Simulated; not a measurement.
Input:

SiC:
```cif
data_CSi
_chemical_formula_sum 'Si1 C1'
_space_group_name_H-M_alt 'P 1'
_space_group_IT_number 1
_cell_length_a 2.86762
_cell_length_b 2.86762
_cell_length_c 2.86762
_cell_angle_alpha 60.000
_cell_angle_beta 60.000
_cell_angle_gamma 60.000
loop_
_space_group_symop_operation_xyz
  'x, y, z'
loop_
_atom_site_label
_atom_site_type_symbol
_atom_site_fract_x
_atom_site_fract_y
_atom_site_fract_z
_atom_site_occupancy
Si1 Si 0.50000 0.50000 0.50000 1
C1 C 0.00000 0.00000 0.00000 1
```

This is the PBE-relaxed structure.

Task: All from PBE in a plane-wave PAW code, unless another level is named. Estimate the electronic character.

Result: metallic (no gap).

Task: Predict the formation energy from the elements (no fitted shifts).

Result: 0.53 eV/atom.

Task: Give the density of states at the Fermi level.

Result: 0.19 states/eV per atom (mean over ±0.08 eV).

Space group Fm-3m (rock salt). This is a known high-pressure phase of the composition, computed here at zero pressure and temperature. The cell was relaxed with PBE under the symmetry of its start; its stability against distortions is not shown here. The volume moved by -25 % from the start of the relaxation. Its formation energy is positive at this level, so the cell may be metastable or incomplete. The references are the lowest solids computed at this level, not always the standard phases.

Potentials: the later of the program's two PAW sets.
